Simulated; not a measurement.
**Property card for two-dimensional TaGe₂N₄**

TaGe$_{2}$N$_{4}$:
```
CELL_PARAMETERS angstrom
      3.07804     0.00000     0.00000
     -1.53902     2.66566     0.00000
      0.00000     0.00000    41.00000
ATOMIC_POSITIONS crystal
  N  0.33333 0.66667 0.40990
  Ge 0.66667 0.33333 0.42442
  N  0.66667 0.33333 0.47030
  Ta 0.00000 0.00000 0.50000
  N  0.66667 0.33333 0.52970
  Ge 0.66667 0.33333 0.57558
  N  0.33333 0.66667 0.59010
```
The run is spin-polarised; directions of the spins, atom by atom: 0 0 0 ↓ 0 0 0.
The layer is periodic in x and y and isolated along z.

Method: PBE (plane waves, PAW). Lattice and atoms are relaxed at this level; other levels are named.

### Structure

```json
{
 "In-plane lattice": "a = 3.078 Å",
 "distance_between_the_outermost_nuclei": "7.39 Å"
}
```

### Electronic structure

```json
{
  "electronic_character": "metallic",
  "work_function": "5.61 eV"
}
```

### Magnetism

```json
{
 "magnetic_order": "ferromagnetic",
 "net_moment": "0.03 μB per atom"
}
```

Space group P-6m2 (MA2Z4 (prismatic core, outer Z over the empty site)-type). The layer was typed in or built on a layer type; whether it exists free-standing was not checked. The PBE relaxation kept the symmetry of its start; whether a distortion lowers the energy is not shown. Spin order of the final state: ferromagnetic, the only order run, not a proven ground state. The small moment is not converged with the k-mesh: it falls from 0.28 μB per cell on 18×18×1 points to 0.21 μB on 24×24×1 (the value given here), both with Gaussian smearing of 0.05 eV, so the magnetism itself is uncertain. The cell computed holds one magnetic atom, so no antiferromagnetic order was within reach. No Hubbard U is applied. Scalar-relativistic: spin–orbit coupling is off unless named, which matters more the heavier the elements.

Potentials: the later of the program's two PAW sets.
